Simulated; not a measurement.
### Question
NiTe2 (CdI2 type, P-3m1) is relaxed with r²SCAN in a plane-wave PAW code. What lattice parameters of the conventional cell result?

### Answer
a = 3.858 Å, c = 5.469 Å.

### Question
Give the free coordinates with the occupied sites.

### Answer
In one choice of origin and axes:

| atom | site | symmetry | x | y | z |
|---|---|---|---|---|---|
| Ni | 1a | -3m. | 0.0000 | 0.0000 | 0.0000 |
| Te | 2d | 3m. | 0.3333 | 0.6667 | 0.2380 |

### Question
Is it a metal or does it have a gap at this level?

### Answer
No gap at this level.

The workflow started from a Materials Project entry (that database holds measured and hypothetical structures alike); the Crystallography Open Database files this formula in space group No. 164, but the cells were not matched. Its standing as an ambient phase is unchecked. Symmetry was held in the r²SCAN relaxation; its stability against distortions is not shown here. No spin polarisation was allowed. A crystal of weakly bound layers computed without a dispersion correction: the cell and the soft elastic constants depend strongly on that. Spin–orbit coupling is left out wherever it is not named.

Potentials: the earlier of the program's two PAW sets.
